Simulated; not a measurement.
A run. Input:

Input:
```yaml
crystal:
  lattice:
    - [4.0324, 0.0, 0.0]
    - [0.0, 4.0324, 0.0]
    - [0.0, 0.0, 4.0324]
  atoms:
    - { symbol: Ga, position: [0.0, 0.0, 0.0] }
    - { symbol: Ru, position: [0.0, 0.5, 0.5] }
    - { symbol: Ru, position: [0.5, 0.0, 0.5] }
    - { symbol: Ru, position: [0.5, 0.5, 0.0] }
    - { symbol: C, position: [0.5, 0.5, 0.5] }
kpoints:
  mp_grid: { grid: [6, 6, 6] }
hamiltonian:
  xc: r2scan
  pseudopotentials: { kind: paw }
scf:
  occupations: { method: gaussian, width: 0.05 }
relax:
  f_tol: 0.02
  max_steps: 150
  cell: {}
output: { eigenvalues: true }
```

Output (shortened):

```
Pseudopotential: Ga, paw, valence charge 13
Pseudopotential: Ru, paw, valence charge 16
Pseudopotential: C, paw, valence charge 4
Functional definition: r2SCAN
Crystal: 5 atoms, lattice volume = 65.568 Å³
Basis set: ecut = 500 eV, 1743 PW (Γ), exchange–correlation on 120×120×120 points (64 copies of the dense FFT grid, shifted against one another)
Bands: 39, of which v1, the nominal top of the filled ones, is band 33 counted from 1 (32 counted from 0)
Symmetry: 48 space group operations
Space group: Pm-3m (ITA 221), of the structure as read, at distance tolerance 4.0e-5 Å
k-points: 20 of 216
SCF iter   1: F=—  HF=-21713.619377 eV  |F-HF|=—  |Δ(HF+E_count)|=         —  Δρ=1.08e-2  dr2=2.89e-2  dr2_τ=1.38e-1  ethr=1.77e-3  ⟨swp⟩=5.5  Hψ=2760  notcnv=0  defer=3
preconditioner: auto → Kerker (q_TF=auto, 2.724 Å⁻¹)
SCF iter   2: F=—  HF=-21713.654885 eV  |F-HF|=—  |Δ(HF+E_count)|=   3.55e-2  Δρ=5.31e-3  dr2=6.58e-3  dr2_τ=7.45e-4  ethr=4.44e-5  ⟨swp⟩=2.0  Hψ=1482  notcnv=0  defer=36
SCF iter   3: F=—  HF=-21713.656160 eV  |F-HF|=—  |Δ(HF+E_count)|=   1.27e-3  Δρ=2.52e-3  dr2=1.72e-3  dr2_τ=1.10e-4  ethr=1.01e-5  ⟨swp⟩=2.1  Hψ=1126  notcnv=0  defer=36
SCF iter   4: F=—  HF=-21713.656421 eV  |F-HF|=—  |Δ(HF+E_count)|=   2.61e-4  Δρ=4.26e-4  dr2=1.45e-4  dr2_τ=1.61e-5  ethr=2.65e-6  ⟨swp⟩=2.0  Hψ=1092  notcnv=0  defer=36
SCF iter   5: F=—  HF=-21713.656433 eV  |F-HF|=—  |Δ(HF+E_count)|=   1.21e-5  Δρ=1.49e-4  dr2=1.66e-5  dr2_τ=1.66e-6  ethr=2.23e-7  ⟨swp⟩=2.0  Hψ=1303  notcnv=0  defer=36
SCF iter   6: F=—  HF=-21713.656439 eV  |F-HF|=—  |Δ(HF+E_count)|=   5.85e-6  Δρ=4.79e-5  dr2=1.41e-6  dr2_τ=3.94e-8  ethr=2.55e-8  ⟨swp⟩=2.0  Hψ=1239  notcnv=0  defer=36
SCF iter   7: F=-21713.656440 eV  HF=-21713.656440 eV  |F-HF|=1.70e-7  |Δ(HF+E_count)|=   8.91e-7  Δρ=1.46e-5  dr2=8.86e-8  dr2_τ=2.87e-9  ethr=1.54e-10  ⟨swp⟩=7.4  Hψ=3651  notcnv=0
SCF 1 converged in 7 iterations: F = -21713.656440 eV  dr2 = 8.86e-8
relax step   1: F+E_penalty+E_count = -21713.65643981 eV  Δ(F+E_penalty+E_count) = +0.000e0 eV  max|allowed force component| = 0.0 eV/Å  Δτ_max = 0.0000 Å  P = -6.979 GPa  Ω = 65.568 Å³  (7 SCF iters, dr2 threshold 1.00e-7 eV, accepted)
Crystal: 5 atoms, lattice volume = 63.187 Å³
Basis set: ecut = 500 eV, 1575 PW (Γ), exchange–correlation on 120×120×120 points (64 copies of the dense FFT grid, shifted against one another)
iter 1 solved again at ethr=5.45e-5 eV; its pass at ethr=3.10e-3 eV (dr2=3.54e-2 eV) is discarded
SCF iter   1: F=—  HF=-21713.575101 eV  |F-HF|=—  |Δ(HF+E_count)|=         —  Δρ=6.77e-3  dr2=3.67e-2  dr2_τ=9.95e-2  ethr=5.45e-5  ⟨swp⟩=1.4  Hψ=3459  notcnv=0
preconditioner: auto → Kerker (q_TF=auto, 2.741 Å⁻¹)
SCF iter   2: F=—  HF=-21713.693754 eV  |F-HF|=—  |Δ(HF+E_count)|=   1.19e-1  Δρ=2.24e-3  dr2=3.31e-3  dr2_τ=9.61e-4  ethr=5.45e-5  ⟨swp⟩=2.0  Hψ=1505  notcnv=0
SCF iter   3: F=—  HF=-21713.693595 eV  |F-HF|=—  |Δ(HF+E_count)|=   1.59e-4  Δρ=8.86e-4  dr2=3.42e-4  dr2_τ=5.17e-5  ethr=5.10e-6  ⟨swp⟩=2.0  Hψ=927  notcnv=0
SCF iter   4: F=—  HF=-21713.693671 eV  |F-HF|=—  |Δ(HF+E_count)|=   7.60e-5  Δρ=2.81e-4  dr2=2.20e-5  dr2_τ=4.14e-6  ethr=5.26e-7  ⟨swp⟩=2.4  Hψ=1350  notcnv=0
SCF iter   5: F=—  HF=-21713.693675 eV  |F-HF|=—  |Δ(HF+E_count)|=   3.49e-6  Δρ=1.28e-4  dr2=4.16e-6  dr2_τ=5.87e-7  ethr=3.38e-8  ⟨swp⟩=2.1  Hψ=1306  notcnv=0
SCF iter   6: F=—  HF=-21713.693679 eV  |F-HF|=—  |Δ(HF+E_count)|=   3.96e-6  Δρ=3.39e-5  dr2=8.30e-7  dr2_τ=6.25e-8  ethr=6.40e-9  ⟨swp⟩=2.0  Hψ=1200  notcnv=0
SCF iter   7: F=-21713.693679 eV  HF=-21713.693679 eV  |F-HF|=4.38e-8  |Δ(HF+E_count)|=   6.49e-8  Δρ=9.11e-6  dr2=7.68e-8  dr2_τ=2.00e-9  ethr=7.69e-10  ⟨swp⟩=4.9  Hψ=2680  notcnv=0
SCF 2 converged in 7 iterations: F = -21713.693679 eV  dr2 = 7.68e-8
relax step   2: F+E_penalty+E_count = -21713.69367863 eV  Δ(F+E_penalty+E_count) = -3.724e-2 eV  max|allowed force component| = 0.0 eV/Å  Δτ_max = 0.0000 Å  P = +2.528 GPa  Ω = 63.187 Å³  energy of the carried Pulay correction = +1.678e-3 eV  (7 SCF iters, …
Crystal: 5 atoms, lattice volume = 63.803 Å³
Basis set: ecut = 500 eV, 1647 PW (Γ), exchange–correlation on 120×120×120 points (64 copies of the dense FFT grid, shifted against one another)
iter 1 solved again at ethr=4.92e-6 eV; its pass at ethr=3.10e-3 eV (dr2=3.20e-3 eV) is discarded
SCF iter   1: F=—  HF=-21713.688809 eV  |F-HF|=—  |Δ(HF+E_count)|=         —  Δρ=1.83e-3  dr2=2.73e-3  dr2_τ=7.02e-3  ethr=4.92e-6  ⟨swp⟩=2.0  Hψ=3353  notcnv=0
preconditioner: auto → Kerker (q_TF=auto, 2.737 Å⁻¹)
SCF iter   2: F=—  HF=-21713.697821 eV  |F-HF|=—  |Δ(HF+E_count)|=   9.01e-3  Δρ=6.46e-4  dr2=2.82e-4  dr2_τ=7.98e-5  ethr=4.21e-6  ⟨swp⟩=2.0  Hψ=1378  notcnv=0
SCF iter   3: F=—  HF=-21713.697801 eV  |F-HF|=—  |Δ(HF+E_count)|=   2.05e-5  Δρ=2.78e-4  dr2=4.00e-5  dr2_τ=5.23e-6  ethr=4.34e-7  ⟨swp⟩=2.0  Hψ=911  notcnv=0
SCF iter   4: F=—  HF=-21713.697805 eV  |F-HF|=—  |Δ(HF+E_count)|=   4.44e-6  Δρ=8.00e-5  dr2=2.31e-6  dr2_τ=2.49e-7  ethr=6.16e-8  ⟨swp⟩=2.2  Hψ=1217  notcnv=0
SCF iter   5: F=-21713.697805 eV  HF=-21713.697805 eV  |F-HF|=2.03e-7  |Δ(HF+E_count)|=   7.34e-8  Δρ=3.54e-5  dr2=3.39e-7  dr2_τ=4.76e-8  ethr=7.69e-10  ⟨swp⟩=6.3  Hψ=3178  notcnv=0
SCF 3 converged in 5 iterations: F = -21713.697805 eV  dr2 = 3.39e-7
relax step   3: F+E_penalty+E_count = -21713.69780549 eV  Δ(F+E_penalty+E_count) = -4.127e-3 eV  max|allowed force component| = 0.0 eV/Å  Δτ_max = 0.0000 Å  P = -0.129 GPa  Ω = 63.803 Å³  energy of the carried Pulay correction = +1.238e-3 eV  (5 SCF iters, …
Crystal: 5 atoms, lattice volume = 63.773 Å³
iter 1 solved again at ethr=1.19e-8 eV; its pass at ethr=3.10e-3 eV (dr2=7.72e-6 eV) is discarded
SCF iter   1: F=—  HF=-21713.697819 eV  |F-HF|=—  |Δ(HF+E_count)|=         —  Δρ=9.80e-5  dr2=6.26e-6  dr2_τ=1.55e-5  ethr=1.19e-8  ⟨swp⟩=2.0  Hψ=3249  notcnv=0
preconditioner: auto → Kerker (q_TF=auto, 2.737 Å⁻¹)
SCF iter   2: F=—  HF=-21713.697839 eV  |F-HF|=—  |Δ(HF+E_count)|=   1.98e-5  Δρ=3.01e-5  dr2=5.27e-7  dr2_τ=1.76e-7  ethr=9.63e-9  ⟨swp⟩=2.0  Hψ=1379  notcnv=0
SCF iter   3: F=—  HF=-21713.697839 eV  |F-HF|=—  |Δ(HF+E_count)|=   1.27e-8  Δρ=1.23e-5  dr2=7.78e-8  dr2_τ=6.03e-9  ethr=8.11e-10  ⟨swp⟩=2.0  Hψ=903  notcnv=0
SCF iter   4: F=-21713.697839 eV  HF=-21713.697839 eV  |F-HF|=1.07e-8  |Δ(HF+E_count)|=   1.23e-8  Δρ=5.06e-6  dr2=1.65e-8  dr2_τ=4.42e-10  ethr=6.36e-11  ⟨swp⟩=4.5  Hψ=2545  notcnv=0
SCF 4 converged in 4 iterations: F = -21713.697839 eV  dr2 = 1.65e-8
relax step   4: F+E_penalty+E_count = -21713.69783919 eV  Δ(F+E_penalty+E_count) = -3.370e-5 eV  max|allowed force component| = 0.0 eV/Å  Δτ_max = 0.0000 Å  P = -0.002 GPa  Ω = 63.773 Å³  energy of the carried Pulay correction = +1.259e-3 eV  (4 SCF iters, …
Crystal: 5 atoms, lattice volume = 63.773 Å³
iter 1 solved again at ethr=2.11e-7 eV; its pass at ethr=3.10e-3 eV (dr2=1.37e-4 eV) is discarded
SCF iter   1: F=—  HF=-21713.696764 eV  |F-HF|=—  |Δ(HF+E_count)|=         —  Δρ=8.40e-5  dr2=7.27e-7  dr2_τ=5.43e-6  ethr=2.11e-7  ⟨swp⟩=3.1  Hψ=4559  notcnv=0
preconditioner: auto → Kerker (q_TF=auto, 2.737 Å⁻¹)
SCF iter   2: F=—  HF=-21713.696763 eV  |F-HF|=—  |Δ(HF+E_count)|=   1.08e-6  Δρ=4.56e-5  dr2=2.45e-7  dr2_τ=1.27e-7  ethr=1.12e-9  ⟨swp⟩=2.0  Hψ=1426  notcnv=0
SCF iter   3: F=—  HF=-21713.696763 eV  |F-HF|=—  |Δ(HF+E_count)|=   2.41e-7  Δρ=7.34e-6  dr2=6.98e-9  dr2_τ=5.63e-9  ethr=3.77e-10  ⟨swp⟩=2.1  Hψ=1198  notcnv=0
SCF iter   4: F=—  HF=-21713.696763 eV  |F-HF|=—  |Δ(HF+E_count)|=   3.87e-9  Δρ=2.31e-6  dr2=2.88e-9  dr2_τ=2.21e-10  ethr=1.07e-11  ⟨swp⟩=2.0  Hψ=1200  notcnv=0
SCF iter   5: F=—  HF=-21713.696763 eV  |F-HF|=—  |Δ(HF+E_count)|=  1.96e-10  Δρ=6.78e-7  dr2=2.49e-10  dr2_τ=5.97e-11  ethr=4.43e-12  ⟨swp⟩=2.0  Hψ=1064  notcnv=0
SCF iter   6: F=—  HF=-21713.696763 eV  |F-HF|=—  |Δ(HF+E_count)|=  2.69e-10  Δρ=3.37e-7  dr2=5.92e-11  dr2_τ=1.81e-12  ethr=1.00e-12  ⟨swp⟩=5.0  Hψ=2979  notcnv=0
SCF iter   7: F=-21713.696763 eV  HF=-21713.696763 eV  |F-HF|=3.64e-12  |Δ(HF+E_count)|=  1.46e-11  Δρ=7.01e-8  dr2=2.31e-12  dr2_τ=2.13e-13  ethr=1.00e-12  ⟨swp⟩=4.0  Hψ=2542  notcnv=0
SCF 5 converged in 7 iterations: F = -21713.696763 eV  dr2 = 2.31e-12
relax step   5: F+E_penalty+E_count = -21713.69676333 eV  Δ(F+E_penalty+E_count) = +1.076e-3 eV  max|allowed force component| = 0.0 eV/Å  Δτ_max = 0.0000 Å  P = -0.015 GPa  Ω = 63.773 Å³  stress off target by 1.51e-2 GPa  SCF on the basis re-selected at this …
basis re-selected at this cell: Δ(F+E_penalty+E_count) = +1.076e-3 eV, ΔP = -0.013 GPa vs the last step
the relaxation is at rest under the 48 symmetry operations that the run kept from its start: a minimum is not shown …
SCF converged after 7 iterations
Free energy (F): -21713.696763 eV
Harris-Foulkes:  -21713.696763 eV  (|F-HF|=3.64e-12)
Internal energy: -21713.691535 eV  (E = F + TS)
E sigma→0 (E₀):  -21713.694149 eV
Entropy (-TS):   -0.005229 eV (-1.046 meV/atom)
Fermi energy:    18.788023 eV
--- Per-component energies (eV) ---
  E_band       = -297.985113
  E_kinetic    = 1752.403423
  E_local      = -5914.499080  (includes V_loc(G=0)·N_el)
  E_nonlocal   = 1489.550769
  E_hartree    = 2180.406641
  E_xc         = -661.866792
  E_vxc        = -925.166369  (∫ρ·V_xc dr)
  E_paw        = -12546.129989  (= ΣΔE_a)
  E_vpaw       = -1124.160559  (= ΣTr[D̂ρ^β])
  E_aug_tail   = 0.000204  (compensation charges beyond the density's cutoff)
  E_vtau       = 63.073163  (kinetic-family band-sum trace: ∫τ·v_τ [+ j·A + Jᵃ·Aᵃ] dr)
  E_ewald      = -8011.945999
  E_core_change = -1.610710  (= ΣΔE_core)
  E_smearing   = -0.005229  (= −TS)
  E_closure    =  0.000000  (closes the sum)
  Σ components = -21713.696763   (vs F -21713.696763, Δ=0.00e0)
  [band-id]    e_kinetic+e_local+e_nonlocal+2·e_hartree+e_vxc+e_vpaw+e_augmentation_tail+e_vtau = -297.985169   (vs E_band -297.985113, Δ=-5.64e-5)
--- Forces (eV/Å), atoms counted from 1 ---
  atom   1  Ga     0.00000000     0.00000000     0.00000000
  atom   2  Ru     0.00000000     0.00000000     0.00000000
  atom   3  Ru     0.00000000     0.00000000     0.00000000
  atom   4  Ru     0.00000000     0.00000000     0.00000000
  atom   5  C      0.00000000     0.00000000     0.00000000
  max |Σ_I F_I| component: 0.0 eV/Å
--- Stress (GPa, compression-positive) ---
       -0.015113       0.000000       0.000000
        0.000000      -0.015113       0.000000
        0.000000       0.000000      -0.015113
  P = ⅓ Tr σ = -0.0151 GPa (-0.151 kbar)
--- Band table (eV; the first three rows and the last of 20) ---
  k-point 0: bands = ["-56.0094", "-55.8993", "-55.8993", "-25.6880", "-25.6880", "-25.6880", "-24.9887", "-24.9887", "-24.9887", "-24.9691", "-24.9691", "-24.9691", "3.6270", "3.6270", "3.6357", "3.6357", "3.6357", "3.7301", "9.6317", "14.0763", "14.0763", …
  k-point 1: bands = ["-56.0030", "-55.9059", "-55.8993", "-25.6770", "-25.6770", "-25.6686", "-24.9955", "-24.9955", "-24.9937", "-24.9905", "-24.9739", "-24.9739", "3.6313", "3.6369", "3.6371", "3.6402", "3.6402", "3.9690", "9.8909", "14.0605", "14.0605", …
  k-point 2: bands = ["-55.9862", "-55.9227", "-55.8992", "-25.6537", "-25.6537", "-25.6248", "-25.0479", "-25.0169", "-25.0169", "-24.9939", "-24.9773", "-24.9773", "3.6391", "3.6397", "3.6494", "3.6494", "3.6571", "4.5321", "10.5317", "12.6678", "14.0024", …
  k-point 19: bands = ["-55.9358", "-55.9358", "-55.9358", "-26.0884", "-25.3439", "-25.3439", "-25.2363", "-25.2363", "-25.2363", "-24.8299", "-24.8299", "-24.8299", "3.6237", "3.6237", "3.6237", "3.6817", "3.6817", "7.7503", "10.3799", "10.3799", "10.3799", …
--- Relaxed structure (4 steps of the walk, 4 accepted, 1 SCFs on fresh bases) ---
  F+E_penalty+E_count = -21713.69676333 eV   max|allowed force component| = 0.0 eV/Å   (the final SCF, on the basis selected at the relaxed cell)
  cell:  # Å, volume = 63.7731 Å³
    - [3.9952669660493476, 0.0, 0.0]
    - [0.0, 3.9952669660493476, 0.0]
    - [0.0, 0.0, 3.9952669660493476]
  atoms:
    - { symbol: Ga, position: [0.0, 0.0, 0.0] }
    - { symbol: Ru, position: [0.0, 0.5, 0.5] }
    - { symbol: Ru, position: [0.5, 0.0, 0.5] }
    - { symbol: Ru, position: [0.5, 0.5, 0.0] }
    - { symbol: C, position: [0.5, 0.5, 0.5] }
```

Cost: very roughly 27 core-seconds on shared cores.

The start of the workflow was typed in or built on a structure type; neither database checked (COD, Materials Project) lists it. Whether it is the stable phase at ambient conditions was not checked. The r²SCAN relaxation kept the symmetry of its start; whether a distortion lowers the energy is not shown. The run is not spin-polarised. Spin–orbit coupling is left out wherever it is not named.

Potentials: the later of the program's two PAW sets.

The program is a plane-wave DFT code.
